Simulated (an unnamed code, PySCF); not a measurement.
## Cl2Sn (SMILES [Cl][Sn][Cl]): properties at several levels of theory

```tsv
quantity	value	level	conditions
dipole moment	3.39 D	HF/def2-TZVPD, PySCF	[1]
dipole moment	3.08 D	PBE/def2-TZVPD, PySCF	[1]
highest occupied level	-10.31 eV	HF/def2-TZVPD, PySCF	[1]
highest occupied level	-7.02 eV	PBE/def2-TZVPD, PySCF	[1]
mean static polarisability	67.3 bohr³	HF/def2-TZVPD, PySCF	[1]
mean static polarisability	72.8 bohr³	PBE/def2-TZVPD, PySCF	[1]
orbital gap	9.85 eV	HF/def2-TZVPD, PySCF	[1]
orbital gap	3.19 eV	PBE/def2-TZVPD, PySCF	[1]
atomisation energy	187.8 kcal/mol	CCSD(T)/CBS(def2-TZVPP,def2-QZVPP) + [CCSDT(Q) - CCSD(T)]/def2-TZVPP + [CCSDTQ - CCSDT(Q)]/def2-SVP, the unnamed code	[2]
atomisation energy De	784.0 kJ/mol	CCSD(T)/CBS(def2-TZVPPD,def2-QZVPPD), the unnamed code	[3]
vertical ionisation energy (to the doublet)	10.22 eV	RI-MP2/CBS(def2-TZVPPD,def2-QZVPPD)+[CCSD(T)-MP2]/def2-TZVPPD, the unnamed code	[3]
```

[1] gas phase, geometry PBE0-D3(BJ)/def2-TZVP. [2] electronic, to ground-state atoms. No spin-orbit coupling. [3] geometry B3LYP-D3(BJ)/def2-TZVP (unnamed code). Frozen core, no spin-orbit coupling.

Each value carries the errors of the level beside it; levels differ from row to row.
